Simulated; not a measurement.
AlRu (Cmcm), relaxed and computed with several functionals (plane waves, PAW).

```csv
functional,a (Å),c (Å),V (Å³/atom),ΔH_f (eV/atom),B₀ by P(V) fit (GPa)
r²SCAN,2.978,4.082,13.80,-0.50,195
PBE,2.986,4.122,14.10,-0.43,181
PBEsol,2.948,4.089,13.69,-0.40,196
```

Typed or built starts, not in the databases checked: AlRu, Cmcm (Al on 4c, Ru on 4c). All cells were relaxed under the symmetry of their starts (and spin orders); stability against distortions was not tested throughout. Rows with no word on spin ran without spin polarisation. Scalar-relativistic: spin–orbit coupling is off unless named, which matters more the heavier the elements.

Potentials: the later of the program's two PAW sets.

The program is a plane-wave DFT code.

Formation energies count from the lowest solids of the elements computed at the same level, not from gases.
